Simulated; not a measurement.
ZnPt (L1₀ or tetragonal B2, space group No. 123) is relaxed with DFT-PBE with PAW potentials. What lattice parameters of the conventional cell result?

a = 2.877 Å, c = 3.526 Å.

Space group P4/mmm (L1₀ or tetragonal B2). The workflow started from a Materials Project entry (that database holds measured and hypothetical structures alike); the Crystallography Open Database files this formula in space group No. 123, but the cells were not matched. Whether it is the stable phase at ambient conditions was not checked. The cell was relaxed with PBE under the symmetry of its start; whether a distortion lowers the energy is not shown. No spin polarisation was allowed. Axis ratios of metals converge slowly with the k-mesh, so a and c are less sure than the volume. Scalar-relativistic: spin–orbit coupling is off unless named, which matters more the heavier the elements.

Potentials: the later of the program's two PAW sets.
